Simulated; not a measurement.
GaN:
```cif
data_Ga4N4
_chemical_formula_sum 'Ga4 N4'
_space_group_name_H-M_alt 'P 1'
_space_group_IT_number 1
_cell_length_a 5.47050
_cell_length_b 5.47050
_cell_length_c 3.18330
_cell_angle_alpha 90.000
_cell_angle_beta 90.000
_cell_angle_gamma 90.000
loop_
_space_group_symop_operation_xyz
  'x, y, z'
loop_
_atom_site_label
_atom_site_type_symbol
_atom_site_fract_x
_atom_site_fract_y
_atom_site_fract_z
_atom_site_occupancy
Ga1 Ga 0.32060 0.67940 0.00000 1
Ga2 Ga 0.67940 0.32060 0.00000 1
Ga3 Ga 0.82060 0.82060 0.50000 1
Ga4 Ga 0.17940 0.17940 0.50000 1
N1 N 0.31751 0.31751 0.00000 1
N2 N 0.68249 0.68249 0.00000 1
N3 N 0.18249 0.81751 0.50000 1
N4 N 0.81751 0.18249 0.50000 1
```

Relaxed with PBEsol.

Q: Give the optical modes at the zone centre with their infrared activity from DFPT, the unnamed program at the PBEsol level (PAW).

A: Transverse frequencies, without the LO–TO term; a row sums one degenerate level.

| ω (cm⁻¹) | degeneracy | IR ((D/Å)²/amu) | activity | symmetry |
|---|---|---|---|---|
| 77 | 1 | 0.00 | IR-inactive | B1g |
| 125 | 2 | 0.00 | IR-inactive | Eg |
| 190 | 1 | 0.00 | IR-inactive | B1u |
| 219 | 1 | 0.00 | IR-inactive | A2g |
| 229 | 1 | 0.00 | IR-inactive | A1g |
| 281 | 2 | 0.78 | IR | Eu |
| 346 | 1 | 0.00 | IR-inactive | B2g |
| 386 | 1 | 0.00 | IR-inactive | B1g |
| 483 | 2 | 85.46 | IR | Eu |
| 571 | 1 | 0.00 | IR-inactive | A2g |
| 601 | 2 | 0.00 | IR-inactive | Eg |
| 605 | 1 | 53.13 | IR | A2u |
| 626 | 2 | 26.62 | IR | Eu |
| 644 | 1 | 0.00 | IR-inactive | B1u |
| 656 | 1 | 0.00 | IR-inactive | A1g |
| 729 | 1 | 0.00 | IR-inactive | B2g |

Q: How high does the top mode go among those that the LO–TO term moves?

A: 720 cm⁻¹ for q along x, 720 cm⁻¹ for q along y, 759 cm⁻¹ for q along z.

Space group P4_2/mnm. The start of the workflow was typed in or built on a structure type; neither database checked (COD, Materials Project) lists it. It is not the phase usual at ambient conditions (space group No. 186, 216). Symmetry was held in the PBEsol relaxation; phonons on a q-mesh show no instability.

Potentials: the earlier of the program's two PAW sets. The files were generated under PBE; for other functionals the program regenerates the frozen cores, and for LDA and PBEsol the local potential too.
